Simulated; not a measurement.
Polymorphs of Al, each relaxed with the unnamed program at the PBEsol level (PAW):

A: simple cubic (Pm-3m), a = b = c = 2.7010 Å, α = β = γ = 90.00°

B: fcc (Cu type) (Fm-3m), a = b = c = 4.014 Å, α = β = γ = 90.00°

C: bcc (W type) (Im-3m), a = b = c = 3.213 Å, α = β = γ = 90.00°

D: cubic Laves (C15, MgCu2 type) arrangement with Al on all sites, not diamond (Fd-3m), a = 7.4297 Å, b = 7.4297 Å, c = 7.4297 Å, α = 90.00°, β = 90.00°, γ = 90.00°

Order them by energy per atom at 0 K (lowest first) at the level PBEsol.

B (+0 meV/atom), C (+98 meV/atom), D (+166 meV/atom), A (+402 meV/atom)

Typed or built starts, not in the databases checked: A; D. Not the usual ambient phase: A; C; D. Unstable at this level: A; C; D. All cells were relaxed under the symmetry of their starts (and spin orders); stability against distortions was not tested throughout.

Energies hold the estimated change up to a 700 eV cutoff; steps of a few meV lie near the error of the meshes.

Potentials: the earlier of the program's two PAW sets. The files were generated under PBE; for other functionals the program regenerates the frozen cores, and for LDA and PBEsol the local potential too.
